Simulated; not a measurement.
# NaNbGaP3O12, one structure, two calculations

Cell: a computed structure from the Materials Project (it need not be an observed phase), atoms as given.

```cif
data_NaNbGaP3O12
_symmetry_space_group_name_H-M 'R3c:H'
_symmetry_Int_Tables_number 161
_cell_length_a 8.6647
_cell_length_b 8.6647
_cell_length_c 22.5466
_cell_angle_alpha 90.000
_cell_angle_beta 90.000
_cell_angle_gamma 120.000
loop_
_atom_site_label
_atom_site_type_symbol
_atom_site_symmetry_multiplicity
_atom_site_Wyckoff_symbol
_atom_site_fract_x
_atom_site_fract_y
_atom_site_fract_z
Na Na 6 a 0.0000 0.0000 0.4964
Nb Nb 6 a 0.0000 0.0000 0.6450
Ga Ga 6 a 0.0000 0.0000 0.3521
P P 18 b 0.9593 0.3419 0.5846
O13 O 18 b 0.2065 0.0333 0.3063
O19 O 18 b 0.7981 0.9698 0.6949
O25 O 18 b 0.0235 0.8344 0.4092
O31 O 18 b 0.9735 0.1680 0.5905
```

One atom of each set is listed; the run and its k-mesh use a cell of 36 atoms with edges of 9.03, 9.03, 9.03 Å.

First run. The numbers come from a DFT calculation (PBE, plane waves and PAW, scalar-relativistic, 420 eV cutoff, Γ-centred 3×3×3 k-points, Fermi–Dirac smearing 0.02 eV).

```json
{"site": "Na", "V_zz (10²¹ V/m²)": "-0.89", "η": "0.00"}
{"site": "Nb", "V_zz (10²¹ V/m²)": "-0.22", "η": "0.00"}
{"site": "Ga", "V_zz (10²¹ V/m²)": "0.24", "η": "0.00"}
{"site": "P", "V_zz (10²¹ V/m²)": "-3.23", "η": "0.46"}
{"site": "O13", "V_zz (10²¹ V/m²)": "11.62", "η": "0.16"}
{"site": "O19", "V_zz (10²¹ V/m²)": "9.53", "η": "0.03"}
{"site": "O25", "V_zz (10²¹ V/m²)": "10.89", "η": "0.33"}
{"site": "O31", "V_zz (10²¹ V/m²)": "9.49", "η": "0.21"}
```

Second run. The same atoms and settings, except that the functional is r2SCAN and the cutoff is 500 eV.

Problem. Given the first result, estimate the second.

Solution. 

| site | V_zz | η | change of V_zz |
| --- | --- | --- | --- |
| Na | -0.91 | 0.00 | -0.02 |
| Nb | -0.33 | 0.00 | -0.11 |
| Ga | 0.23 | 0.00 | -0.01 |
| P | -3.42 | 0.50 | -0.19 |
| O13 | 11.62 | 0.16 | 0.00 |
| O19 | 9.73 | 0.03 | +0.20 |
| O25 | 10.98 | 0.33 | +0.09 |
| O31 | 9.70 | 0.21 | +0.21 |

The largest change of V_zz is on O31, from 9.49 to 9.70. In per cent, |V_zz| changes by +2 on Na, +6 on P, 0 to +2 on O (all sites that start above 0.5).

Without spin–orbit coupling (the program notes it for Nb) the gradients can shift by some per cent, and by up to a factor of two, as the program warns.
For the first run: The largest force is 0.5 eV/Å, so the atoms aren't at the calculated equilibrium and relaxing them would move these values.
For the second run: At this cell the r2SCAN pressure is -6 GPa, so with r2SCAN the cell would shrink if it were relaxed. The entry's cell may itself be off. The largest force is 0.4 eV/Å, so the atoms aren't at the calculated equilibrium and relaxing them would move these values.

Time and hardware: of two timed runs behind this (inputs of 36 atoms), the shorter took 64 s of wall time and the longer 1.9 min, on one thread of Intel Xeon Platinum 8375C (Ice Lake). Launch command: `dft run input.yaml --threads 1 --pin off --max-ram 2560MiB --backend cpu --events-out ev --progress --plain --runs-dir out`. The hosts were shared with other jobs. The program was a development build.
